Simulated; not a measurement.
# Sn2F and its competing phases

Theory: DFT PBE, scalar-relativistic, plane waves, PAW. Settings: cutoff 420 eV, Γ-centred meshes spaced at most about 0.3 Å⁻¹, and about 0.25 Å⁻¹ or finer for metals (2π included), Gaussian smearing. No spin polarisation.

The zero of energy is the elements' standard structures at the same level (F₂ as a molecule); no fitted shifts are applied. The references include grey tin.

Temperature and zero-point effects are left out. In Sn2F P6/mmm an odd number of electrons in the primitive cell allows no gap without spin; a larger cell or a magnetic state could open one.

The competitors are the elements and 4 reference phases of this chemical system (from databases or known types: Sn3F8, SnF2, SnF3, SnF4), relaxed at the same level; other known phases may be missing.

The candidate was reached from: random cell.

Space group P6/mmm (No. 191). a = 5.011 Å, b = 5.011 Å, c = 3.139 Å, α = 90.00°, β = 90.00°, γ = 120.00°
```json
{"atom": "Sn", "site": "2c", "symmetry": "-6m2", "x": "0.3333", "y": "0.6667", "z": "0.0000"}
{"atom": "F", "site": "1a", "symmetry": "6/mmm", "x": "0.0000", "y": "0.0000", "z": "0.0000"}
```

The lowest competing mixture at this composition:

| phase | space group | source | share of atoms | ΔE_f (eV/atom) |
| --- | --- | --- | --- | --- |
| Sn | - | element | 0.5000 | 0.000 |
| SnF2 | P2_12_12_1 (No. 19) | COD | 0.5000 | -2.266 |

Task: What are the hull's energy here, the candidate's formation energy and its margin?

Result: The hull lies at -1.133 eV/atom, the weighted sum of the last column. The candidate has -0.681 eV/atom, which is 0.45 eV/atom above it. The candidate matches no cell in the subsets of the Crystallography Open Database and the Materials Project at hand. The margin is far too high for a likely synthesis.
